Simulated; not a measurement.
The relaxed structure here is a generated cell of TaS2: the first start was made by placing the elements on the sites of a structure type, and the end was not matched to a known phase here, so it may be hypothetical. Known forms of TaS2 include space group No. 164.

The end point of a relaxation of TaS$_{2}$. Space group Cmce (No. 64). These are PBEsol (plane waves to 420 eV, PAW, scalar-relativistic) values and carry that method's errors.

```xyz
12
Lattice="5.6002 -3.2049 0.0000 5.6002 3.2049 0.0000 0.0000 0.0000 5.9763" Properties=species:S:1:pos:R:3 pbc="T T T"
Ta     1.4564     0.0000     2.9882
Ta     7.0566     0.0000     0.0000
Ta     9.7439     0.0000     2.9882
Ta     4.1438     0.0000     0.0000
S      5.6002    -2.5239     4.7154
S      5.6002     2.5239     1.2609
S      5.6002    -0.6810     1.7273
S      5.6002     0.6810     4.2491
S      8.4003    -1.4873     4.4823
S      8.4003     1.4873     1.4941
S      2.8001     1.4873     1.4941
S      2.8001    -1.4873     4.4823
```

```json
{
 "volume_per_atom": "17.88 Å³",
 "band_gap": "zero (metallic)",
 "Density of states at the Fermi level": "about 0.37 states/eV/atom (0.05 eV Fermi–Dirac broadening, 7×7×7 k-mesh)",
 "shortest_distances": "S–Ta 2.36 Å; S–S 2.87 Å; Ta–Ta 2.91 Å",
 "k-mesh": "7×7×7"
}
```

Band energies at high-symmetry points (eV from the Fermi level; labels of this space group; no spin-orbit coupling), from −5 eV up to 2.3 eV:

```
point                                                                                                                                                                   energies
-----  -------------------------------------------------------------------------------------------------------------------------------------------------------------------------
Γ                -4.89 -4.86 -4.47 -4.37 -3.60 -3.21 -3.13 -2.86 -2.55 -2.52 -2.36 -2.19 -2.14 -1.99 -1.18 -1.12 -0.90 -0.84 -0.47 -0.43 0.72 1.17 1.25 1.29 1.49 1.56 1.69 2.29
Y                                 -4.91 -4.65 -4.51 -4.48 -4.43 -3.62 -3.50 -3.23 -2.74 -2.71 -2.55 -2.42 -2.17 -1.58 -1.53 -0.73 -0.50 -0.26 0.16 0.38 1.28 1.33 1.76 1.99 2.23
F0                                            -4.76 -4.49 -3.96 -3.91 -3.58 -3.31 -2.75 -2.61 -2.42 -2.19 -2.11 -1.73 -1.53 -1.15 -0.59 -0.18 0.01 0.29 1.27 1.30 1.65 1.88 2.26
Δ0                                            -4.76 -4.49 -3.96 -3.91 -3.58 -3.31 -2.75 -2.61 -2.42 -2.19 -2.11 -1.73 -1.53 -1.15 -0.59 -0.18 0.01 0.29 1.27 1.30 1.65 1.88 2.26
Z                            -4.64 -4.64 -4.53 -4.53 -3.90 -3.90 -3.07 -3.07 -2.67 -2.67 -2.30 -2.30 -1.50 -1.50 -1.35 -1.35 -0.35 -0.35 0.68 0.68 1.01 1.01 1.63 1.63 1.92 1.92
B0               -4.87 -4.87 -4.56 -4.56 -4.49 -4.49 -4.23 -4.23 -3.98 -3.98 -3.38 -3.38 -2.65 -2.65 -2.20 -2.20 -1.91 -1.91 -0.24 -0.24 0.56 0.56 1.04 1.04 1.48 1.48 1.95 1.95
G0               -4.87 -4.87 -4.56 -4.56 -4.49 -4.49 -4.23 -4.23 -3.98 -3.98 -3.38 -3.38 -2.65 -2.65 -2.20 -2.20 -1.91 -1.91 -0.24 -0.24 0.56 0.56 1.04 1.04 1.48 1.48 1.95 1.95
T      -4.95 -4.95 -4.84 -4.84 -4.45 -4.45 -3.97 -3.97 -3.87 -3.87 -2.66 -2.66 -2.52 -2.52 -2.48 -2.48 -1.45 -1.45 -0.14 -0.14 0.71 0.71 0.98 0.98 1.65 1.65 1.90 1.90 1.95 1.95
```

No spin polarisation in the result.

The run could not lose the symmetry of its start, so the end can be a saddle point.
